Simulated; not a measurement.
CsSnI3:
```xyz
5
Lattice="6.2605 0.0000 0.0000 0.0000 6.2605 0.0000 0.0000 0.0000 6.2605" Properties=species:S:1:pos:R:3 pbc="T T T"
Cs     0.0000     0.0000     0.0000
Sn     3.1303     3.1303     3.1303
I      0.0000     3.1303     3.1303
I      3.1303     3.1303     0.0000
I      3.1303     0.0000     3.1303
```

Relaxed with HSE06. Special points in fractions of this cell's reciprocal vectors: Γ (0.000, 0.000, 0.000); X (0.000, 0.500, 0.000); M (0.500, 0.500, 0.000); R (0.500, 0.500, 0.500).

Task: List the band energies nearest the valence-band maximum at these points for plane-wave PAW HSE06.

Result: In eV from the valence-band maximum; about four levels below and three above (degenerate sets whole), none deeper than 8.9 eV; points with the same levels are listed once.

| k | below | above |
|---|---|---|
| Γ | -2.67 -2.67 -2.67 -2.49 -2.49 -2.49 | 2.80 3.78 3.78 |
| X | -2.82 -2.62 -2.62 -1.73 | 1.56 4.36 4.53 |
| M | -2.98 -2.98 -2.81 -2.07 -0.85 | 1.22 1.22 4.60 |
| R | -2.05 -2.05 -2.05 0.00 | 0.77 0.77 0.77 |

Space group Pm-3m (cubic perovskite). This is a known high-temperature phase of the composition, computed here at zero pressure and temperature. The HSE06 relaxation kept the symmetry of its start; whether a distortion lowers the energy is not shown. The volume grew by 17 % from the first guessed cell, over a PBEsol relaxation and then the HSE06 one. The hybrid was solved on a coarse mesh, the path and, where they were found, the r²SCAN edge points; its band edges are the extreme levels among these. Spin–orbit coupling is left out wherever it is not named.

Potentials: the later of the program's two PAW sets.
